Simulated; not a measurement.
HfGeS4 in space group I4_1/amd (No. 141; Hf on 4a, Ge on 4b, S on 16h) at seven volumes, plane-wave PAW PBE, shape and atoms relaxed at each. One row is withheld.

| V (Å³/atom) | P (GPa) | gap on the k-mesh (eV) |
|---|---|---|
| 20.126 | ? | ? |
| 20.790 | 5.62 | 0.85 |
| 21.453 | 2.56 | 0.74 |
| 22.117 | 0.00 | 0.63 |
| 22.780 | -2.11 | 0.53 |
| 23.444 | -3.82 | 0.44 |
| 24.107 | -5.16 | 0.35 |

Fit the shown pressures and predict the withheld one.

Third-order Birch–Murnaghan: P = (3/2)B₀(x^(7/2) − x^(5/2))[1 + (3/4)(B′ − 4)(x − 1)] with x = (V₀/V)^(2/3). Least squares on the six rows gives V₀ = 22.114 Å³/atom, B₀ = 76.67 GPa, B′ = 5.66. At V = 20.126, x = 1.0648 and P = 9.42 GPa. The run itself gave 9.26 GPa.

Do the same for the gap.

A parabola in y = ln(V/V₀) gives E_g = 0.63 + (-3.4)y + (2)y² eV; at y = -0.0942 that is 0.97 eV. The run gave 0.96 eV.

The start of the workflow was typed in or built on a structure type; neither database checked (COD, Materials Project) lists it. Whether it is the stable phase at ambient conditions was not checked. Symmetry was held in the PBE relaxation; whether a distortion lowers the energy is not shown. The run is not spin-polarised. Spin–orbit coupling is left out wherever it is not named.

Potentials: the earlier of the program's two PAW sets.
